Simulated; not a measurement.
## From formation energies to a reaction energy: Ca2P

Level of theory: DFT PBE, scalar-relativistic, plane waves, PAW. All cells share a 420 eV cutoff and Γ-centred k meshes spaced at most about 0.3 Å⁻¹ (about 0.25 or finer for metals, 2π included). No spin polarisation.

Formation energies are uncorrected and refer to the elements' standard structures at the same level. The references include black phosphorus.

All energies are static (0 K, no zero-point motion). In Ca2P Fm-3m an odd number of electrons in the primitive cell allows no gap without spin; a larger cell or a magnetic state could open one. The reference form of P is held partly by dispersion forces, which this level lacks.

A trial structure of Ca2P (reached from: random cell; relaxed: space group Fm-3m (No. 225), a = 6.827 Å) has a formation energy of -0.923 eV/atom. At its composition the lowest mixture among the elements and 3 reference phases computed alike (others may be missing) consists of these:

```tsv
phase	source	ΔE_f (eV/atom)
Ca (solid)	element	0.000
CaP (P-62m)	Materials Project	-1.120
```

Question: Write the balanced decomposition and find its energy per atom, per formula unit and per mole of formula units.

Answer: Balancing Ca and P gives Ca2P → Ca + CaP. The left side holds 3 atoms, and the products take 1/3 (Ca) and 2/3 (CaP) of them. The mixture therefore lies at 1/3 × (0.000) + 2/3 × (-1.120) = -0.747 eV/atom. The reaction energy is -0.747 − (-0.923) = 0.176 eV/atom. Times 3 atoms that is 0.528 eV per Ca2P, and times 96.485 it is 51 kJ per mole of Ca2P. Decomposition is uphill, so the structure is stable against the phases compared; others may be missing.
